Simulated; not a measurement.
An input:

Input:
```yaml
crystal:
  lattice:
    - [0.0, 2.0740965263, 2.0740965263]
    - [2.0740965263, 0.0, 2.0740965263]
    - [2.0740965263, 2.0740965263, 0.0]
  atoms:
    - { symbol: Ag, position: [0.0, 0.0, 0.0] }
kpoints:
  mp_grid: { grid: [17, 17, 17] }
  band_path:
    path:
      - [[0.0, 0.0, 0.0], [0.5, 0.0, 0.5], [0.625, 0.25, 0.625]]  # Γ-X-U
      - [[0.375, 0.375, 0.75], [0.0, 0.0, 0.0], [0.5, 0.5, 0.5], [0.5, 0.25, 0.75], [0.5, 0.0, 0.5]]  # K-Γ-L-W-X
    npoints: 18
basis: { xc_grid: 2 }
hamiltonian:
  xc: pbe
  pseudopotentials: { paw: { folder: ./paw }, kind: paw }
scf:
  n_extra_bands: 8
  convergence: { dr2_threshold: 0.0000000001 }
  occupations: { method: gaussian, width: 0.1 }
checkpoint: { write: metal.run }
output:
  forces: true
  stress: true
  eigenvalues: true
  cutoff_correction: 700 eV
  dos:
    e_range: [-15.0, 12.0]
    de: 0.05
    nscf_kmesh: { grid: [26, 26, 26] }
    projected: { site_lists: { cell: [Ag] } }
```

**Question.** How many symmetry operations and irreducible k-points will the run report?

**Answer.** 48 operations, 165 of 4913 k-points.

**Question.** With a cutoff of 420 eV, how many plane waves at Γ?

**Answer.** 339.

It took roughly 16 core-seconds on shared server cores.

Space group Fm-3m (fcc (Cu type)). Symmetry was held in the PBE relaxation. No spin polarisation was allowed.

Potentials: the earlier of the program's two PAW sets.

The program is a plane-wave DFT code.
